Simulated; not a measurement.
Clean, relaxed (100) surface of Ni, space group Fm-3m (No. 225) (top face towards +c; atoms held fixed, by place in the list: 1, 2):

```xyz
5
Lattice="2.4488 0.0000 0.0000 0.0000 2.4488 0.0000 0.0000 0.0000 23.9263" Properties=species:S:1:pos:R:3 pbc="T T T"
Ni    1.2244    1.2244    8.5000
Ni    0.0000    0.0000   10.2316
Ni    1.2244    1.2244   11.9722
Ni    0.0000    0.0000   13.7201
Ni    1.2244    1.2244   15.3859
```

Level of theory: DFT PBEsol, scalar-relativistic, plane waves, PAW. Settings: cutoff 420 eV, Γ-centred mesh 12×12×1 on the computed 5-atom cell, Gaussian smearing of 0.10 eV; collinear spin from starting moments 0.73 0.73 0.73 0.73 0.73 μB. The cell repeats along c with a dipole correction in the vacuum.

F (atom) is put at the hollow (over Ni) at (0.00, 0.00) site, one adsorbate per 6.0 Å², and relaxed. E_ads counts from the clean slab and the free adsorbate (spin-polarised where it has unpaired electrons); negative means bound. Heights count from the highest slab atom after relaxation. Bonded neighbours lie within 1.25 times the sum of covalent radii (1.35 for H) and, on that scale, within 12 % of the closest. With the adsorbate the cell is lengthened along c to keep the vacuum.

(1) How strongly does it bind, and where does its anchoring atom end?

(2) How high does its anchoring atom sit over the highest slab atom, and what is the shortest contact with the surface?

(3) The clean face has a work function of 5.07 eV. How does the adsorbate change it?

(4) What spin moment does the cell carry?

Each end is the local minimum or symmetric point that its start leads to. The slab is only 6.9 Å thick, so the energies aren't converged with thickness.

Semilocal functionals without U can misjudge the magnetic state of such a slab.

Results:

(1) -3.74 eV; at (0.00, 0.00), 4 bonded neighbours (Ni).

(2) 1.20 Å; F–Ni 2.11 Å.

(3) By +2.47 eV.

(4) 4.03 μB.

Wall-clock times, where recorded: PBEsol cell relaxation, 12 s on 2 threads; PBEsol single point, 2.4 min on 4 threads; PBEsol relaxation (4 runs, 5 to 6 atoms), 61 s to 8 min each on 2 threads. They ran on various Arm Neoverse and Intel Xeon processors (where recorded). Launch command of the longest: `dft run input.yaml --threads 2 --pin off --max-ram 5120MiB --backend cpu --events-out ev --progress --plain --runs-dir out`. The times give a sense of scale, and aren't a controlled comparison. Some hosts were shared with other jobs. The program was a development build.
